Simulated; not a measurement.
# Relaxation of Al6As4Se

Theory: DFT PBE, scalar-relativistic, plane waves, PAW. Settings: 420 eV cutoff, 2×3×3 k-mesh, shifted by half a step, Gaussian smearing of 0.02 eV, no spin polarisation.

What was changed: Se after trading places with the vacancy, charge +0, atoms relaxed.

In a supercell of 11 atoms the defect feels its periodic images, and the cell reads as a metal on the mesh, so a level in the gap can't be told from a carrier in the bands.

Spin polarisation was left out.

Command:

```bash
dft run input.yaml --threads 4 --pin off --max-ram 10240MiB --backend cpu --events-out ev --progress --plain --runs-dir out
```

Input:

```yaml
crystal:
  lattice:
    - [0.0, 0.0, 6.6411715153]
    - [6.0624807897, -3.5001749159, 0.0]
    - [0.0, 7.0003498318, 0.0]
  atoms:
    - { symbol: Al, position: [0.0006951204, 0.0, 0.3333333333] }
    - { symbol: Al, position: [0.0006951204, 0.6666666667, 0.6666666667] }
    - { symbol: Al, position: [0.0006951204, 0.3333333333, 1.0] }
    - { symbol: Al, position: [0.5006951204, 0.3333333333, 0.3333333333] }
    - { symbol: Al, position: [0.5006951204, 0.0, 0.6666666667] }
    - { symbol: Al, position: [0.5006951204, 0.6666666667, 1.0] }
    - { symbol: Se, position: [0.3753048796, -0.3333333333, -0.3333333333] }
    - { symbol: As, position: [0.3753048796, 0.3333333333, 1.0] }
    - { symbol: As, position: [0.8753048796, 0.3333333333, 0.3333333333] }
    - { symbol: As, position: [0.8753048796, 0.0, 0.6666666667] }
    - { symbol: As, position: [0.8753048796, 0.6666666667, 1.0] }
basis:
  ecutwfc: 420
  xc_grid: 2
kpoints:
  mp_grid: { grid: [2, 3, 3], shift: [0.5, 0.0, 0.0] }
hamiltonian:
  xc: pbe
scf:
  occupations: { method: gaussian, width: 0.02 }
output:
  forces: true
  stress: false
  eigenvalues: true
  write_density: true
  write_potential: true
  elf: true
  volumetric_format: npy
relax:
  adjacent_minimum: "off"
  f_tol: 0.02
  max_steps: 60
```

F is the free energy.

Steps:

| step | F − F(1) (eV) | largest force component (eV/Å) |
| --- | --- | --- |
| 1 | 0.0000 | 1.096 |
| 2 | -0.5835 | 0.621 |
| 3 | -0.8453 | 0.193 |
| 4 | -0.8645 | 0.091 |
| 5 | -0.8692 | 0.011 |
| 6 | -0.8692 | 0.011 |

Relaxed structure:

```yaml
crystal:
  lattice:
    - [0.00000, 0.00000, 6.64117]
    - [6.06248, -3.50017, 0.00000]
    - [0.00000, 7.00035, 0.00000]
  atoms:
    - { symbol: Al, position: [0.04386, 0.00000, 0.33333] }
    - { symbol: Al, position: [0.99357, 0.66667, 0.66667] }
    - { symbol: Al, position: [0.00058, 0.33333, 0.00000] }
    - { symbol: Al, position: [0.48575, 0.26523, 0.32186] }
    - { symbol: Al, position: [0.48575, 0.01148, 0.61004] }
    - { symbol: Al, position: [0.48575, 0.72329, 0.06810] }
    - { symbol: Se, position: [0.37475, 0.66667, 0.66667] }
    - { symbol: As, position: [0.37912, 0.33333, 0.00000] }
    - { symbol: As, position: [0.87718, 0.32204, 0.33347] }
    - { symbol: As, position: [0.87718, 0.99987, 0.65524] }
    - { symbol: As, position: [0.87718, 0.67810, 0.01130] }
```

It takes space group P3 (No. 143, trigonal). The conventional cell has a = 7.000 Å, b = 7.000 Å, c = 6.641 Å, α = 90.00°, β = 90.00°, γ = 120.00°. Al (site symmetry 3) is surrounded by 3 As at 2.51 Å. Al (site symmetry 3) has 3 As at 2.50 Å and 1 Se at 2.53 Å as nearest neighbours. Al (site symmetry 3) has 4 As at 2.51 Å as nearest neighbours. Around Al (site symmetry 1) lie 2 As at 2.62 Å and 1 Se at 2.74 Å. Se (site symmetry 3) has 4 Al at 2.53 to 2.74 Å as nearest neighbours. As (site symmetry 3) is surrounded by 4 Al at 2.51 to 2.62 Å. As (site symmetry 1) is surrounded by 4 Al at 2.50 to 2.62 Å.

The run converged. The run took 7.3 s on 4 threads of Intel(R) Xeon(R) Platinum 8559C (Emerald Rapids) (shared host), peak memory 0.81 GiB.